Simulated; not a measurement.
Problem. Each is relaxed and computed with PBE (plane waves, PAW). Which is the only one with a gap?
(A) Si2W, Fddd (Si on 16f, W on 8a)
(B) VSi2, P6_222 (V on 3c, Si on 6i)
(C) SiC, P6_222 (Si on 3d, C on 3c)
(D) AlV2C, P6_3/mmc (Al on 2d, V on 4f, C on 2a)

Solution. C, SiC, P6_222 (Si on 3d, C on 3c). SiC: gap 0.87 eV (indirect); VSi2: metal; Si2W: metal; AlV2C: metal. Constructed cells (a structure type filled with these elements, in neither database checked): SiC, P6_222 (Si on 3d, C on 3c); Si2W, Fddd (Si on 16f, W on 8a). Not the usual ambient phase: SiC, P6_222 (Si on 3d, C on 3c); Si2W, Fddd (Si on 16f, W on 8a). Began spin-polarised and lost the moments: VSi2, P6_222 (V on 3c, Si on 6i); AlV2C, P6_3/mmc (Al on 2d, V on 4f, C on 2a). All cells were relaxed under the symmetry of their starts (and spin orders); stability against distortions was not tested throughout. Rows with no word on spin ran without spin polarisation. Scalar-relativistic: spin–orbit coupling is off unless named, which matters more the heavier the elements.

Potentials: the later of the program's two PAW sets.
